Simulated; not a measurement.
Polymorphs of LiF, each relaxed with plane-wave PAW PBEsol:

A: rock salt (Fm-3m)
a = b = c = 4.0066 Å, α = β = γ = 90.00°

| atom | site | symmetry | x | y | z |
|---|---|---|---|---|---|
| Li | 4a | m-3m | 0.0000 | 0.0000 | 0.0000 |
| F | 4b | m-3m | 0.5000 | 0.5000 | 0.5000 |

B: zinc blende (F-43m)
a = b = c = 4.310 Å, α = β = γ = 90.00°

| atom | site | symmetry | x | y | z |
|---|---|---|---|---|---|
| Li | 4a | -43m | 0.0000 | 0.0000 | 0.0000 |
| F | 4d | -43m | 0.7500 | 0.7500 | 0.7500 |

Problem. Put the candidates in order of energy per atom at 0 K, lowest first, for PBEsol.

Solution. A (+0 meV/atom), B (+33 meV/atom)

Problem. Give each one's gap.

Solution. A 9.06 eV; B 7.68 eV.

Typed or built starts, not in the databases checked: B. Not the usual ambient phase: B. All cells were relaxed under the symmetry of their starts (and spin orders); stability against distortions was not tested throughout.

Energies hold the estimated change up to a 700 eV cutoff; steps of a few meV lie near the error of the meshes.

Potentials: the earlier of the program's two PAW sets. The files were generated under PBE; for other functionals the program regenerates the frozen cores, and for LDA and PBEsol the local potential too.
